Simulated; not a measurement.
Unnamed-code input:

Unnamed-code input:
```yaml
crystal:
  lattice:
    - [-2.7580639063, 2.7580639063, 3.9744947079]
    - [2.7580639063, -2.7580639063, 3.9744947079]
    - [2.7580639063, 2.7580639063, -3.9744947079]
  atoms:
    - { symbol: Ga, position: [0.0, 0.0, 0.0] }
    - { symbol: Ge, position: [0.5, 0.5, 0.0] }
    - { symbol: Pt, position: [0.9436613933, 0.9436613933, 0.3963092704] }
    - { symbol: Pt, position: [0.0563386067, 0.4526478771, 0.0] }
    - { symbol: Pt, position: [0.5473521229, 0.5473521229, 0.6036907296] }
    - { symbol: Pt, position: [0.4526478771, 0.0563386067, 0.0] }
    - { symbol: Pt, position: [0.5, 0.0, 0.5] }
    - { symbol: Pt, position: [0.0, 0.5, 0.5] }
kpoints:
  mp_grid: { grid: [11, 11, 11] }
hamiltonian:
  xc: r2scan
  pseudopotentials: { kind: paw }
scf:
  occupations: { method: gaussian, width: 0.05 }
relax:
  f_tol: 0.01
  max_steps: 60
  cell: { stress_tol: 0.015 }
output: { eigenvalues: true }
```

Output (shortened):

```
Relaxation: its limit of steps is 60 (relax.max_steps)
Pseudopotentials: kind: paw
Pseudopotential: Ga, paw, valence charge 13
Pseudopotential: Ge, paw, valence charge 14
Pseudopotential: Pt, paw, valence charge 18
Functional definition: r2SCAN
Crystal: 8 atoms, lattice volume = 120.935 Å³
Basis set: ecut = 500 eV, 3063 PW (Γ), exchange–correlation on 180×180×180 points (64 copies of the dense FFT grid, shifted against one another)
Bands: 81, of which v1, the nominal top of the filled ones, is band 68 counted from 1 (67 counted from 0)
Symmetry: 8 space group operations
Space group: I-42m (ITA 121), of the structure as read, at distance tolerance 4.9e-5 Å
k-points: 126 of 1331 (time reversal used)
PAW frozen core: Ga, regenerated for the run's functional
PAW frozen core: Ge, regenerated for the run's functional
PAW frozen core: Pt, regenerated for the run's functional
Initial wavefunctions: pseudopotential atomic-orbital guess
Eigensolver: davidson
Functional: x = r2scan, c = r2scan; τ floored in thin density (d = 2e-4 eV/Å³)
all-band conjugate gradients solve this SCF's bands
SCF 1 converged in 9 iterations: F = -83317.095929 eV  dr2 = 5.28e-8
relax step   1: F+E_penalty+E_count = -83317.09592940 eV  Δ(F+E_penalty+E_count) = +0.000e0 eV  max|allowed force component| = 3.886e-3 eV/Å  Δτ_max = 0.0000 Å  P = +0.002 GPa  Ω = 120.935 Å³  (9 SCF iters, dr2 threshold 1.00e-7 eV, accepted)
density extrapolation: transplant  |δρ|_rms = 5.037e-2 e/Å³  SAD shift = 1.543e-3 e/Å³
Crystal: 8 atoms, lattice volume = 120.919 Å³
Initial density: handed on by an earlier stage of this run
Initial wavefunctions: those handed on with the density
SCF 2 converged in 5 iterations: F = -83317.095964 eV  dr2 = 4.95e-9
relax step   2: F+E_penalty+E_count = -83317.09596428 eV  Δ(F+E_penalty+E_count) = -3.488e-5 eV  max|allowed force component| = 5.467e-4 eV/Å  Δτ_max = 0.0004 Å  P = +0.019 GPa  Ω = 120.919 Å³  energy of the carried Pulay correction = +5.931e-6 eV  (5 SCF …
density extrapolation: transplant  |δρ|_rms = 5.036e-2 e/Å³  SAD shift = 1.073e-3 e/Å³
Crystal: 8 atoms, lattice volume = 120.948 Å³
SCF 3 converged in 5 iterations: F = -83317.095948 eV  dr2 = 1.67e-9
relax step   3: F+E_penalty+E_count = -83317.09594837 eV  Δ(F+E_penalty+E_count) = +1.591e-5 eV  max|allowed force component| = 5.626e-4 eV/Å  Δτ_max = 0.0003 Å  P = -0.039 GPa  Ω = 120.948 Å³  energy of the carried Pulay correction = -9.338e-6 eV  (5 SCF …
density extrapolation: transplant  |δρ|_rms = 5.034e-2 e/Å³  SAD shift = 5.554e-4 e/Å³
Crystal: 8 atoms, lattice volume = 120.928 Å³
SCF 4 converged in 8 iterations: F = -83317.095961 eV  dr2 = 2.39e-12
relax step   4: F+E_penalty+E_count = -83317.09596116 eV  Δ(F+E_penalty+E_count) = +3.119e-6 eV  max|allowed force component| = 1.709e-4 eV/Å  Δτ_max = 0.0002 Å  P = +0.001 GPa  Ω = 120.928 Å³  energy of the carried Pulay correction = +1.117e-6 eV  (8 SCF iters, accepted)
Crystal: 8 atoms, lattice volume = 120.928 Å³
Initial wavefunctions: pseudopotential atomic-orbital guess (no wavefunctions were taken with the density)
SCF 5 converged in 5 iterations: F = -83317.095954 eV  dr2 = 3.44e-12
relax step   5: F+E_penalty+E_count = -83317.09595407 eV  Δ(F+E_penalty+E_count) = +7.092e-6 eV  max|allowed force component| = 1.722e-4 eV/Å  Δτ_max = 0.0000 Å  P = +0.001 GPa  Ω = 120.928 Å³  stress off target by 4.56e-3 GPa  SCF on the basis re-selected at …
SCF converged after 5 iterations
Stability not checked: this state was not tested for a lower state beside it, because too few of the mixer's solves of this state at the end of the SCF gave a …
Free energy (F): -83317.095954 eV
Harris-Foulkes:  -83317.095954 eV  (|F-HF|=1.46e-11)
Internal energy: -83317.089199 eV  (E = F + TS)
E sigma→0 (E₀):  -83317.092577 eV
Entropy (-TS):   -0.006755 eV (-0.844 meV/atom)
Fermi energy:    20.664826 eV
--- Per-component energies (eV) ---
  E_band       = -1041.746902
  E_kinetic    = 4061.865427
  E_local      = -12640.482085  (includes V_loc(G=0)·N_el)
  E_nonlocal   = 2062.018776
  E_hartree    = 5020.041363
  E_xc         = -1635.390464
  E_vxc        = -2158.822034  (∫ρ·V_xc dr)
  E_paw        = -60921.948232  (= ΣΔE_a)
  E_vpaw       = -2543.861575  (= ΣTr[D̂ρ^β])
  E_aug_tail   = 0.000903  (compensation charges beyond the density's cutoff)
  E_vtau       = 137.451036  (kinetic-family band-sum trace: ∫τ·v_τ [+ j·A + Jᵃ·Aᵃ] dr)
  E_ewald      = -19260.067085
  E_core_change = -3.127802  (= ΣΔE_core)
  E_smearing   = -0.006755  (= −TS)
  E_closure    = 0.000000  (closes the sum)
  Σ components = -83317.095954   (vs F -83317.095954, Δ=0.00e0)
--- Forces (eV/Å), atoms counted from 1 ---
  atom   1  Ga     0.00000000     0.00000000     0.00000000
  atom   2  Ge     0.00000000     0.00000000     0.00000000
  atom   3  Pt    -0.00017221    -0.00017221     0.00004461
  atom   4  Pt    -0.00017221     0.00017221    -0.00004461
  atom   5  Pt     0.00017221     0.00017221     0.00004461
  atom   6  Pt     0.00017221    -0.00017221    -0.00004461
  atom   7  Pt     0.00000000     0.00000000     0.00000000
  atom   8  Pt     0.00000000     0.00000000     0.00000000
  max |Σ_I F_I| component: 6.09e-17 eV/Å
--- Stress (GPa, compression-positive) ---
       -0.000706       0.000000       0.000000
        0.000000      -0.000706       0.000000
        0.000000       0.000000       0.004556
  P = ⅓ Tr σ = 0.0010 GPa (0.010 kbar)
  The stress holds the Pulay correction. Without it, at fixed plane waves, as pw.x and ABINIT print it: P = -0.0787 GPa
  The stress includes an estimate of the error left by incomplete SCF convergence (largest component  0.0000 GPa …
--- Band table (eV; the first three rows and the last of 126) ---
  k-point 0: bands = ["-79.7872", "-79.7734", "-79.7734", "-79.7647", "-79.6962", "-79.6940", "-33.6171", "-33.5916", "-33.5851", "-33.5851", "-33.5267", "-33.5058", "-33.5058", "-33.4917", "-33.3620", "-33.3620", "-33.3032", "-33.2616", "-33.2616", …
  k-point 1: bands = ["-79.7866", "-79.7735", "-79.7734", "-79.7650", "-79.6962", "-79.6940", "-33.6140", "-33.5892", "-33.5853", "-33.5781", "-33.5254", "-33.5015", "-33.4981", "-33.4916", "-33.3647", "-33.3645", "-33.3052", "-33.2661", "-33.2623", …
  k-point 2: bands = ["-79.7851", "-79.7738", "-79.7734", "-79.7661", "-79.6962", "-79.6942", "-33.6049", "-33.5855", "-33.5795", "-33.5608", "-33.5181", "-33.4963", "-33.4893", "-33.4755", "-33.3722", "-33.3703", "-33.3132", "-33.2789", "-33.2684", …
  k-point 125: bands = ["-79.7846", "-79.7737", "-79.7733", "-79.7649", "-79.6963", "-79.6962", "-33.5751", "-33.5284", "-33.5242", "-33.4966", "-33.4945", "-33.4797", "-33.4778", "-33.4707", "-33.3658", "-33.3600", "-33.3524", "-33.3254", "-33.3102", …
  band table: 81 of 81 bands, residual norms ≤ 1.0e-3 eV
--- Relaxed structure (4 steps of the walk, 3 accepted, 1 SCFs on fresh bases) ---
  F+E_penalty+E_count = -83317.09595407 eV   max|allowed force component| = 1.722e-4 eV/Å   (the final SCF, on the basis selected at the relaxed cell)
to start a new deck from the relaxed geometry:
  cell:  # Å, volume = 120.9277 Å³
    - [-2.757112860832835, 2.757112860832835, 3.977010182965651]
    - [2.757112860832835, -2.757112860832835, 3.977010182965651]
    - [2.757112860832835, 2.757112860832835, -3.977010182965651]
  atoms:
    - { symbol: Ga, position: [0.0, 0.0, 0.0] }
    - { symbol: Ge, position: [0.5, 0.5, 0.0] }
    - { symbol: Pt, position: [0.9436605420802224, 0.9436605420802224, 0.3962208854887111] }
    - { symbol: Pt, position: [0.0563394579197776, 0.4525603434084887, 0.0] }
    - { symbol: Pt, position: [0.5474396565915114, 0.5474396565915114, 0.6037791145112889] }
    - { symbol: Pt, position: [0.4525603434084887, 0.0563394579197776, 0.0] }
    - { symbol: Pt, position: [0.5, 0.0, 0.5] }
    - { symbol: Pt, position: [0.0, 0.5, 0.5] }
```

Cost: about 14 core-minutes (a rough figure) on shared cores.

The first step of the workflow began from a Materials Project structure, measured or hypothetical; the Crystallography Open Database copy checked does not list it. Its standing as an ambient phase is unchecked. Symmetry was held in the r²SCAN relaxation; its stability against distortions is not shown here. The run is not spin-polarised. Scalar-relativistic: spin–orbit coupling is off unless named, which matters more the heavier the elements.

Potentials: the later of the program's two PAW sets.

The unnamed code is a plane-wave DFT program.
